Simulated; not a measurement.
Relaxed-ion elastic tensor of Si in space group P6_3/mmc (No. 194; Si on 4f, Si on 4e) in GPa (Voigt order), plane-wave PAW PBEsol; density 2.33 g/cm³, 20.03 Å³ per atom.

```
 183  55.6  41.6   0.0   0.0   0.0
55.6   183  41.6   0.0   0.0   0.0
41.6  41.6   201   0.0   0.0   0.0
 0.0   0.0   0.0  50.6   0.0   0.0
 0.0   0.0   0.0   0.0  50.6   0.0
 0.0   0.0   0.0   0.0   0.0  63.8
```

Problem. Is the crystal mechanically stable?

Solution. Yes: the smallest eigenvalue of C is 50.6 GPa.

Problem. Work out the Voigt, Reuss and Hill averages.

Solution. K_V = 93.9, K_R = 93.9, K_H = 93.9; G_V = 61.6, G_R = 59.8, G_H = 60.7 GPa.

Problem. Give Young's modulus, Poisson's ratio, Pugh's ratio and the universal anisotropy index.

Solution. E = 9KG/(3K + G) = 150 GPa; ν = 0.23; K/G = 1.55 (brittle by the Pugh limit of 1.75); A_U = 5G_V/G_R + K_V/K_R − 6 = 0.14.

Problem. Estimate the sound speeds and the Debye temperature.

Solution. v_l = √((K + 4G/3)/ρ) = 8660 m/s, v_t = √(G/ρ) = 5110 m/s, mean 5660 m/s; Θ = (h/k)(3n/4πV)^(1/3) v_m = 620 K.

Problem. How much does each axis shrink under pressure?

Solution. Linear compressibilities β_i = Σ_j S_ij (j = 1 to 3): x 3.6, y 3.6, z 3.5 per TPa.

The start of the workflow was typed in or built on a structure type; the Crystallography Open Database copy checked does not list it. It is not the phase usual at ambient conditions (space group No. 227). The cell was relaxed with PBEsol under the symmetry of its start; whether a distortion lowers the energy is not shown.

Potentials: the later of the program's two PAW sets.
